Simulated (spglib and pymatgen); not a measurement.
```cif
data_As2Mn2
_chemical_formula_sum 'Mn2 As2'
_space_group_name_H-M_alt 'P63/mmc'
_space_group_IT_number 194
_space_group_name_Hall '-P 6c 2c'
_cell_length_a 3.74748
_cell_length_b 3.74748
_cell_length_c 5.71623
_cell_angle_alpha 90.000
_cell_angle_beta 90.000
_cell_angle_gamma 120.000
loop_
_atom_site_label
_atom_site_type_symbol
_atom_site_symmetry_multiplicity
_atom_site_Wyckoff_symbol
_atom_site_fract_x
_atom_site_fract_y
_atom_site_fract_z
_atom_site_occupancy
Mn1 Mn 2 a 0.00000 0.00000 0.00000 1
As1 As 2 c 0.33333 0.66667 0.25000 1
```

Q: Describe the stacking of atomic layers parallel to (110) and the surface mesh of an ideal cut.

A: Surface mesh 5.716 Å × 6.491 Å, angle 90.0°, area 37.10 Å². The stacking repeats (up to a lateral shift) every 1.874 Å. Layers (atoms within 0.1 Å grouped), per mesh:

```
layer  height (Å)    atoms  gap to next (Å)
-----  ----------  -------  ---------------
1            0.00  Mn2 As2             1.87
```

The structure is the DFT-relaxed one (GGA, GGA+U or r2SCAN) of Materials Project entry mp-610. (spglib and pymatgen; tolerance 0.01 Å.)
